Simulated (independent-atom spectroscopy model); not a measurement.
# Electron backscattering and penetration of Y₂In₈Co

Material: Y₂In₈Co, density 7.357 g/cm³ (from a DFT-relaxed cell). Monte Carlo simulation with 6000 electron tracks, free-atom Dirac elastic cross sections and the Joy-Luo stopping power; no straggling, secondaries or channelling.

Beam tilt 70° from the normal.

```
beam (keV)  backscatter coefficient  mean exit energy / beam energy  depth holding 99 % of tracks (nm)  median deposition depth (nm)  radius holding 90 % of exits (nm)
         2                     0.61                            0.77                                 35                           6.7                                 20
         7                     0.63                            0.82                                210                            50                                120
        25                     0.65                            0.84                               1700                           420                                890
```

Run: 0.81 s of CPU time on 1 thread of Intel(R) Xeon(R) Processor @ 2.60GHz (shared host), peak memory 0.87 GiB.
